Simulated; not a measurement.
Starting cell, NaNbO3 (cubic perovskite):

```
CELL_PARAMETERS angstrom
      3.94835     0.00000     0.00000
      0.00000     3.94835     0.00000
      0.00000     0.00000     3.94835
ATOMIC_POSITIONS crystal
  Na 0.00000 0.00000 0.00000
  Nb 0.50000 0.50000 0.50000
  O  0.50000 0.50000 0.00000
  O  0.00000 0.50000 0.50000
  O  0.50000 0.00000 0.50000
```

In each cell atom 5 (O, nearest neighbour Nb at 1.974 Å; its periodic images, 3.9 Å or more away, move with it) moves by s·(0.000, 1.000, 0.000) (towards the nearest neighbour), the rest being held.

All values below come from r2SCAN (plane waves to 500 eV, PAW, scalar-relativistic). k mesh 7×7×7 (Γ-centred), Fermi-Dirac smearing 0.05 eV. Left out: 4 of 11 points, with atoms too close for the PAW data. F∥ is the force on the atom along that direction. NaNbO3 is run without spin polarisation. NaNbO3 was relaxed with its symmetry unable to fall. This is a high-temperature form of NaNbO3.

```json
[
 {"s (Å)": "-0.234", "F∥ (eV/Å)": "4.588"},
 {"s (Å)": "-0.156", "F∥ (eV/Å)": "2.379"},
 {"s (Å)": "-0.078", "F∥ (eV/Å)": "0.973"},
 {"s (Å)": "0.000", "F∥ (eV/Å)": "0.000"},
 {"s (Å)": "0.078", "F∥ (eV/Å)": "-0.973"},
 {"s (Å)": "0.156", "F∥ (eV/Å)": "-2.379"},
 {"s (Å)": "0.234", "F∥ (eV/Å)": "-4.588"}
]
```

### Question
What is the force constant k = d²E/ds² of this move at s = 0?

### Answer
11.5 eV/Å². The forces along the line at the two nearest points give (0.973 − (-0.973)) / (2·0.078) = 12.47 eV/Å²; the next pair corrects for the finite step.

(For displaced atoms, the force is minus the slope of the energy, and its curvature is a force constant, which sets phonon frequencies.)
